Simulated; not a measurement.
In r²SCAN in a plane-wave PAW code, Al₂ZnTe₄ in the tetragonal phase (I-4; Al on 2d, Al on 2b, Zn on 2a, Te on 8g) relaxes to a = 6.043 Å, c = 11.904 Å. Al on 2d has 4 nearest neighbours from 2.64 Å (tetrahedral); Al on 2b has 4 nearest neighbours from 2.64 Å (tetrahedral); Zn has 4 nearest neighbours from 2.67 Å (tetrahedral); Te has 3 nearest neighbours from 2.64 Å (trigonal pyramidal). Its formation energy from the elements is -0.58 eV/atom, with no fitted shifts.

It is gapped at this level: 2.15 eV (indirect). The valence maximum lies at Γ and the conduction minimum at M.

The first step of the workflow began from a Materials Project structure, measured or hypothetical; the Crystallography Open Database files this formula in space group No. 82, but the cells were not matched. Whether it is the stable phase at ambient conditions was not checked. The r²SCAN relaxation kept the symmetry of its start; whether a distortion lowers the energy is not shown. The references are the lowest solids computed at this level, not always the standard phases. Spin–orbit coupling is left out wherever it is not named.

Potentials: the later of the program's two PAW sets.
